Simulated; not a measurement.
# ThOs2Si2 in the ThCr2Si2-type structure

Method: HSE06, scalar-relativistic; no spin polarisation; PAW, 420 eV, Γ-centred 6×6×8 mesh, 0.05 eV Gaussian smearing. The datasets are the program's generated set soft_2.

```yaml
crystal:
  lattice:
    - [-2.10550, 2.10401, 4.86241]
    - [2.10401, -2.10550, 4.86241]
    - [2.10581, 2.10581, -4.86305]
  atoms:
    - { symbol: Th, position: [0.00000, 0.00000, 0.00000] }
    - { symbol: Os, position: [0.74976, 0.25024, 0.50000] }
    - { symbol: Os, position: [0.25024, 0.74976, 0.50000] }
    - { symbol: Si, position: [0.36711, 0.36711, 0.99966] }
    - { symbol: Si, position: [0.63289, 0.63289, 0.00034] }
```

The start was a prototype's sites filled with these elements; the Crystallography Open Database holds the compound in this structure.

The volume is at zero pressure for this level.

The cell has space group I4/mmm (read at 0.01 Å). In it the stress is -0.03, -0.03, 0.02, 0.00, 0.00, 0.01 GPa and the largest force component 0.003 eV/Å. Each change below starts from this cell, without further relaxation. Stress is in GPa, positive in compression, in the order xx, yy, zz, yz, xz, xy; energies are counted from the cell above and are free energies with the smearing's entropy, which match forces and stress in a metal.

Task: One atom was moved along a Cartesian axis, and these forces appeared. Which atom, and about how far?
```tsv
atom	Fx (eV/Å)	Fy	Fz
Th1	-0.002	0.536	-0.085
Os2	0.007	0.115	-0.084
Os3	-0.009	2.272	0.642
Si4	-0.005	0.175	0.008
Si5	0.008	-3.099	-0.481
```

Result: Atom 5 (Si) is moved by 0.20 Å along y; the energy changes by 300.9 meV per cell.

Task: What stress follows from an engineering strain of 3 % in zz, atoms carried along?

Result: -3.94, -3.94, -9.02, 0.00, 0.00, 0.08 GPa; the energy changes by 75.1 meV per cell.
```
atom  Fx (eV/Å)      Fy      Fz
 Th1      0.000   0.000   0.000
 Os2     -0.004   0.004   0.000
 Os3      0.004  -0.004   0.000
 Si4      0.001   0.001  -0.348
 Si5     -0.001  -0.001   0.348
```
The change of the stress over the strain gives a clamped-atom stiffness of about 301 GPa for this component, a secant value that lies under the elastic constant in tension and over it in compression, by several per cent for each per cent of strain.

Scalar-relativistic only: spin–orbit splittings of the heavy atoms' levels are missing. Pressures of hybrids are less tightly converged. For a metal under a hybrid functional this mesh is coarse.

Timing: 3 timed runs behind this (HSE06 single point; inputs of 5 atoms) needed 50 s to 3.4 min of wall time each, on 8 threads (processor not recorded). The program was a development build.
